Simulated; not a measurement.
With PBE+D3(BJ) (plane waves, PAW), GaN in the hexagonal phase (P6_422; Ga on 3d, N on 3c) relaxes to a = 3.137 Å, c = 7.396 Å. Against the elements it lies at -0.17 eV/atom, with no fitted shifts.

The Kohn–Sham gap is 1.38 eV (smallest direct gap 1.40 eV). The valence maximum lies at A and the conduction minimum at Γ. Gap from PBE+D3(BJ) with spin–orbit coupling: 1.38 eV. The electron mass is 0.13 mₑ (isotropic). The hole mass is 0.47, 0.47, 1.1 mₑ (principal values).

The bulk modulus is 190 GPa.

The start of the workflow was typed in or built on a structure type; neither database checked (COD, Materials Project) lists it. It is not the phase usual at ambient conditions (space group No. 186, 216). The PBE+D3(BJ) relaxation kept the symmetry of its start; its stability against distortions is not shown here. The volume moved by -22 % from the start of the relaxation. The references are the lowest solids computed at this level, not always the standard phases (solids in place of the gases). Scalar-relativistic: spin–orbit coupling is off unless named, which matters more the heavier the elements.

Potentials: the later of the program's two PAW sets.
